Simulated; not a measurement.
Problem. Each is relaxed and computed with PBEsol (plane waves, PAW). Which is the only metal?
(A) SiC, P6_222 (Si on 3d, C on 3c)
(B) FeBiO3, R3m (Fe on 3a, Bi on 3a, O on 9b)
(C) FeCl3, P1 (Pearson symbol aP8)
(D) FeSi2, P4/mmm (Fe on 1a, Si on 2h)

Solution. D, FeSi2, P4/mmm (Fe on 1a, Si on 2h). FeSi2: metal; FeCl3: gap 0.69 eV (indirect); SiC: gap 0.77 eV (indirect); FeBiO3: gap 0.55 eV (direct). Spin orders computed, not proven ground states: FeCl3, P1 (Pearson symbol aP8) antiferromagnetic; FeBiO3, R3m (Fe on 3a, Bi on 3a, O on 9b) antiferromagnetic. Typed or built starts, not in the databases checked: SiC, P6_222 (Si on 3d, C on 3c). Not the usual ambient phase: SiC, P6_222 (Si on 3d, C on 3c); FeBiO3, R3m (Fe on 3a, Bi on 3a, O on 9b). Standing as an ambient phase not checked: FeSi2, P4/mmm (Fe on 1a, Si on 2h); FeCl3, P1 (Pearson symbol aP8). Weakly bound layers, chains or molecules computed without a dispersion correction, so cells and soft constants are ill determined: FeCl3, P1 (Pearson symbol aP8). All cells were relaxed under the symmetry of their starts (and spin orders); stability against distortions was not tested throughout. Rows with no word on spin ran without spin polarisation. No Hubbard U is applied. Scalar-relativistic: spin–orbit coupling is off unless named, which matters more the heavier the elements.

Potentials: the later of the program's two PAW sets.
